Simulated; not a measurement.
**A decomposition energy, worked out: YAl3N4**

All numbers below come from DFT PBE, scalar-relativistic, plane waves, PAW. All cells share a 420 eV cutoff and Γ-centred k meshes spaced at most about 0.3 Å⁻¹ (2π included). No spin polarisation.

Energies over the elements count from the elements' standard structures at the same level (N₂ as a molecule), with no fitted energy shifts.

Temperature and zero-point effects are left out.

A trial structure of YAl3N4 (reached from: Y and Al ordered on rock salt sites; relaxed: space group I4/mmm (No. 139), a = 4.485 Å, c = 8.320 Å) has a formation energy of -1.004 eV/atom. At its composition the lowest mixture among the elements and 7 reference phases computed alike (others may be missing) consists of these:

```csv
phase,source,ΔE_f (eV/atom)
AlN (P6_3mc),Materials Project,-1.368
YN (Fm-3m),textbook type,-1.699
```

Question: Write the balanced decomposition and find its energy per atom, per formula unit and per mole of formula units.

Answer: Balancing Y, Al and N gives YAl3N4 → 3 AlN + YN. The left side holds 8 atoms, and the products take 6/8 (AlN) and 2/8 (YN) of them. The mixture therefore lies at 6/8 × (-1.368) + 2/8 × (-1.699) = -1.451 eV/atom. The reaction energy is -1.451 − (-1.004) = -0.447 eV/atom. Times 8 atoms that is -3.576 eV per YAl3N4, and times 96.485 it is -345 kJ per mole of YAl3N4. Decomposition is downhill, so the trial structure is unstable against this mixture.
